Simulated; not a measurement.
A starting guess for BaO:

```xyz
2
Lattice="0.0000 2.7615 2.7615 2.7615 0.0000 2.7615 2.7615 2.7615 0.0000" Properties=species:S:1:pos:R:3 pbc="T T T"
Ba     0.0000     0.0000     0.0000
O      2.7615     2.7615     2.7615
```

**Question.** What pressure does PBEsol (plane waves, PAW) find here?

**Answer.** -1.4 GPa.

**Question.** Cell and atoms are relaxed under the start's symmetry. What changes?

**Answer.** The volume shrinks by 1.8 % and the energy changes by -2 meV/atom; space group Fm-3m. Structure at the end of this first relaxation, on an 8×8×8 k-mesh:
```xyz
2
Lattice="0.0000 2.7449 2.7449 2.7449 0.0000 2.7449 2.7449 2.7449 0.0000" Properties=species:S:1:pos:R:3 pbc="T T T"
Ba     0.0000     0.0000     0.0000
O      2.7449     2.7449     2.7449
```

The cell was relaxed with PBEsol under the symmetry of its start. Scalar-relativistic: spin–orbit coupling is off unless named, which matters more the heavier the elements.

Potentials: the later of the program's two PAW sets.
